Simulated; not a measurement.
### Question
SnSb (rock salt, Fm-3m) is relaxed with the unnamed program at the r²SCAN level (PAW). What lattice parameters of the conventional cell result?

### Answer
a = 6.135 Å.

### Question
Is it a metal or does it have a gap at this level?

### Answer
No gap at this level.

The workflow started from an entry of the Crystallography Open Database (COD), which files this formula under 2 space groups. Its standing as an ambient phase is unchecked. The r²SCAN relaxation kept the symmetry of its start; of distortions, only those at the zone centre were tested. Spin–orbit coupling is left out wherever it is not named.

Potentials: the later of the program's two PAW sets.
